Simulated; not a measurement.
A starting guess for CoSi:

```yaml
crystal:
  lattice:
    - [3.10792, 0.00000, 0.00000]
    - [-1.55396, 2.69154, 0.00000]
    - [0.00000, 0.00000, 3.03318]
  atoms:
    - { symbol: Co, position: [0.00000, 0.00000, 0.00000], spin: 3.0 }
    - { symbol: Si, position: [0.66667, 0.33333, 0.50000] }
```

Question: What pressure does PBE in a plane-wave PAW code find here?

Answer: -8.0 GPa.

Question: Cell and atoms are relaxed under the start's symmetry. What changes?

Answer: The volume shrinks by 10.9 % and the energy changes by -126 meV/atom; space group P-6m2. Structure at the end of this first relaxation, on a coarse k-mesh:
```yaml
crystal:
  lattice:
    - [2.73526, 0.00000, 0.00000]
    - [-1.36763, 2.36881, 0.00000]
    - [0.00000, 0.00000, 3.48987]
  atoms:
    - { symbol: Co, position: [0.00000, 0.00000, 0.00000] }
    - { symbol: Si, position: [0.66667, 0.33333, 0.50000] }
```

The cell is a constructed one: a structure type filled with these elements; neither database checked (COD, Materials Project) lists it. COD files the formula under space group No. 198, so this cell is another polymorph or a model. Its standing as an ambient phase is unchecked. The cell was relaxed with PBE under the symmetry of its start; its stability against distortions is not shown here. The workflow began spin-polarised and lost its moments.

Potentials: the later of the program's two PAW sets.
